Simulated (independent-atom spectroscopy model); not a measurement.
**X-ray reflectivity of Fe / MgO**

Model calculation of the specular X-ray reflectivity by Parratt recursion with Névot-Croce roughness and Henke factors; no beam divergence or background; θ is the grazing angle of incidence, not 2θ. Photon energy 10000 eV; layers from the top.

```
layer  density (g/cm³)  thickness (nm)  roughness of its top (nm)
   Fe             7.13            24.5                       0.22
  MgO             3.58       substrate                       0.43
```

(θ (°), log₁₀ R): (0.080, -0.02), (0.110, -0.03), (0.140, -0.04), (0.170, -0.05), (0.200, -0.07), (0.230, -0.09), (0.260, -0.13), (0.290, -0.23), (0.320, -0.66), (0.350, -0.98), (0.380, -1.06), (0.410, -1.67), (0.440, -1.66), (0.470, -1.54), (0.500, -1.86), (0.530, -2.39), (0.560, -2.12), (0.590, -2.01), (0.620, -2.28), (0.650, -2.81), (0.680, -2.61), (0.710, -2.40), (0.740, -2.54), (0.770, -3.00), (0.800, -3.13), (0.830, -2.80), (0.860, -2.77), (0.890, -3.06), (0.920, -3.50), (0.950, -3.25), (0.980, -3.04), (1.010, -3.14), (1.040, -3.53), (1.070, -3.73), (1.100, -3.41), (1.130, -3.31), (1.160, -3.51), (1.190, -3.92), (1.220, -3.85), (1.250, -3.59), (1.280, -3.59), (1.310, -3.85), (1.340, -4.18), (1.370, -3.97), (1.400, -3.79), (1.430, -3.86), (1.460, -4.17), (1.490, -4.35), (1.520, -4.10), (1.550, -3.99)

The reflectivity stays below one half from 0.32° on. Away from its ends the grid shows 9 minima deeper than 0.02 in log₁₀ R, and log₁₀ R is -4.0 at 1.55°.
